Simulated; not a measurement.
## AcTe (PbO-type structure): a workflow

The computed numbers are results of PBE, scalar-relativistic (no spin polarisation) in a plane-wave PAW code at 600 eV, Γ-centred 6×6×8 mesh, 0.05 eV Gaussian smearing; PAW files: the program's generated set soft_2.

The structure was built from a prototype; whether the compound forms in it isn't claimed.

The start:

```yaml
crystal:
  lattice:
    - [5.56460, 0.00000, 0.00000]
    - [0.00000, 5.56460, 0.00000]
    - [0.00000, 0.00000, 7.01186]
  atoms:
    - { symbol: Ac, position: [0.50000, 0.00000, 0.23680] }
    - { symbol: Ac, position: [0.00000, 0.50000, 0.76320] }
    - { symbol: Te, position: [0.00000, 0.00000, 0.00000] }
    - { symbol: Te, position: [0.50000, 0.50000, 0.00000] }
```

The steps in volume:

| run | level | k-mesh | kind | V (Å³/atom) | P (GPa) | E − E(final) (meV/atom) | gap on the mesh (eV) |
| --- | --- | --- | --- | --- | --- | --- | --- |
| 1 | PBE | 4×4×4 | fixed cell | 54.28 | 0.6 | – | metal |
| 2 | PBE | 4×4×4 | shape and atoms relaxed, volume fixed | 54.28 | -0.7 | – | metal |
| 3 | PBE | 4×4×4 | shape and atoms relaxed, volume fixed | 54.01 | -0.8 | – | metal |
| 4 | PBE | 4×4×4 | shape and atoms relaxed, volume fixed | 51.31 | -0.6 | – | metal |
| 5 | PBE | 4×4×4 | shape and atoms relaxed, volume fixed | 48.74 | -1.9 | – | metal |
| 6 | PBE | 4×4×4 | shape and atoms relaxed, volume fixed | 46.31 | -1.6 | – | metal |
| 7 | PBE | 6×6×8 | shape and atoms relaxed, volume fixed | 46.31 | -1.6 | 4.8 | metal |
| 8 | PBE | 6×6×8 | shape and atoms relaxed, volume fixed | 45.82 | -1.6 | 0.0 | metal |

At this volume the pressure is -1.6 GPa, so the search was stopped short, and this level's equilibrium lies at a smaller volume.

The final structure (symmetry read at 0.01 Å). The structure is tetragonal, space group P4/nmm (No. 129). Conventional cell: a = 6.469 Å, b = 6.469 Å, c = 4.380 Å, α = 90.00°, β = 90.00°, γ = 90.00°. Ac (site symmetry 4mm) has 4 Te at 3.34 Å as nearest neighbours. Te (site symmetry -4m2) is surrounded by 4 Ac at 3.34 Å. (Shells end 15 % past the nearest neighbour.)

- At the final geometry the gap, band path included, is zero (metallic).
- The runs in the table took roughly 30 core-minutes.

**What lies behind the numbers.**

A formal count (Ac³⁺, Te²⁻) leaves 1 electron a formula unit beyond the anions' closed shells. It goes into the bands above the anion p states, which fits the metal found.

These numbers lack spin–orbit coupling.
